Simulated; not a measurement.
WSe$_{2}$:
```yaml
crystal:
  lattice:
    - [3.30261, 0.00000, 0.00000]
    - [-1.65130, 2.86014, 0.00000]
    - [0.00000, 0.00000, 13.22733]
  atoms:
    - { symbol: W, position: [0.66667, 0.33333, 0.25000] }
    - { symbol: W, position: [0.33333, 0.66667, 0.75000] }
    - { symbol: Se, position: [0.33333, 0.66667, 0.37578] }
    - { symbol: Se, position: [0.66667, 0.33333, 0.62422] }
    - { symbol: Se, position: [0.66667, 0.33333, 0.87578] }
    - { symbol: Se, position: [0.33333, 0.66667, 0.12422] }
```

Relaxed with r²SCAN+D4.

Q: Give charges and volumes of the independent atoms from Bader basins, r²SCAN+D4 in a plane-wave PAW code.

A: 

| atom | Bader charge (e) | Bader volume (Å³) |
|---|---|---|
| W1 | +1.18 | 14.2 |
| Se3 | -0.59 | 24.1 |

Space group P6_3/mmc. The cell was relaxed with r²SCAN+D4 under the symmetry of its start; of distortions, only those at the zone centre were tested. The run is not spin-polarised. Scalar-relativistic: spin–orbit coupling is off unless named, which matters more the heavier the elements.

Potentials: the later of the program's two PAW sets.
